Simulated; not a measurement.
Relaxed-ion elastic tensor of MgF2 in space group Pa-3 (No. 205; Mg on 4a, F on 8c) in GPa (Voigt order), PBEsol (plane waves, PAW); density 3.40 g/cm³, 10.13 Å³ per atom.

```
 188  68.4  68.4   0.0   0.0   0.0
68.4   188  68.4   0.0   0.0   0.0
68.4  68.4   188   0.0   0.0   0.0
 0.0   0.0   0.0  56.7   0.0   0.0
 0.0   0.0   0.0   0.0  56.7   0.0
 0.0   0.0   0.0   0.0   0.0  56.7
```

Task: Is the crystal mechanically stable?

Result: Yes: the smallest eigenvalue of C is 56.7 GPa.

Task: Work out the Voigt, Reuss and Hill averages.

Result: K_V = 108, K_R = 108, K_H = 108; G_V = 58.0, G_R = 58.0, G_H = 58.0 GPa.

Task: Give Young's modulus, Poisson's ratio, Pugh's ratio and the universal anisotropy index.

Result: E = 9KG/(3K + G) = 148 GPa; ν = 0.27; K/G = 1.87 (ductile by the Pugh limit of 1.75); A_U = 5G_V/G_R + K_V/K_R − 6 = 0.00.

Task: Estimate the sound speeds and the Debye temperature.

Result: v_l = √((K + 4G/3)/ρ) = 7380 m/s, v_t = √(G/ρ) = 4130 m/s, mean 4590 m/s; Θ = (h/k)(3n/4πV)^(1/3) v_m = 632 K.

Task: Give the Zener ratio and Young's modulus along [100], [110] and [111].

Result: A = 2C44/(C11 − C12) = 0.95; 1/E = S11 − 2(S11 − S12 − S44/2)Γ with Γ = 0, 1/4, 1/3 gives 152, 147, 145 GPa.

Task: Solve the Christoffel equation for the three sound speeds along [100], [110], [111].

Result: Eigenvalues of C_ijkl n_j n_l equal ρv². In km/s, slowest first: [100] 4.08, 4.08, 7.43; [110] 4.08, 4.19, 7.37; [111] 4.16, 4.16, 7.35.

The workflow started from a Materials Project entry (that database holds measured and hypothetical structures alike); the Crystallography Open Database copy checked does not list it. It is not the phase usual at ambient conditions (space group No. 136). The PBEsol relaxation kept the symmetry of its start; whether a distortion lowers the energy is not shown.

Potentials: the later of the program's two PAW sets.
